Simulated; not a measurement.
Q: Ti₂Pd (MoSi2 or CaC2 type, I4/mmm) is relaxed with plane-wave PAW PBEsol. What lattice parameters of the conventional cell result?

A: a = 3.087 Å, c = 9.791 Å.

Q: Give the free coordinates with the occupied sites.

A: In one choice of origin and axes:

```tsv
atom	site	symmetry	x	y	z
Pd	2a	4/mmm	0.0000	0.0000	0.0000
Ti	4e	4mm	0.0000	0.0000	0.3358
```

The workflow started from an entry of the Crystallography Open Database (COD). Whether it is the stable phase at ambient conditions was not checked. Symmetry was held in the PBEsol relaxation; whether a distortion lowers the energy is not shown. The run is not spin-polarised. Axis ratios of metals converge slowly with the k-mesh, so a and c are less sure than the volume.

Potentials: the later of the program's two PAW sets.
